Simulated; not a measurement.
An input:

Input:
```yaml
crystal:
  lattice:
    - [0.0, 2.5219014024, 2.5219014024]
    - [2.5219014024, 0.0, 2.5219014024]
    - [2.5219014024, 2.5219014024, 0.0]
  atoms:
    - { symbol: Hf, position: [0.0, 0.0, 0.0] }
    - { symbol: O, position: [0.25, 0.25, 0.25] }
    - { symbol: O, position: [0.75, 0.75, 0.75] }
kpoints:
  mp_grid: { grid: [9, 9, 9] }
basis: { xc_grid: 2 }
hamiltonian:
  xc: pbesol
  pseudopotentials: { kind: paw }
scf:
  occupations: { method: gaussian, width: 0.01 }
relax:
  f_tol: 0.002
  max_steps: 60
  cell: { stress_tol: 0.03 }
output: { eigenvalues: true }
```

How many symmetry operations and irreducible k-points will the run report?

48 operations, 35 of 729 k-points.

With a cutoff of 420 eV, how many plane waves at Γ?

609.

It took around 3 core-seconds (rough) on shared server cores.

Space group Fm-3m (fluorite). This is a known high-temperature phase of the composition, computed here at zero pressure and temperature. The PBEsol relaxation kept the symmetry of its start; whether a distortion lowers the energy is not shown. The run is not spin-polarised. Spin–orbit coupling is left out wherever it is not named.

Potentials: the later of the program's two PAW sets.

The program is a plane-wave DFT code.
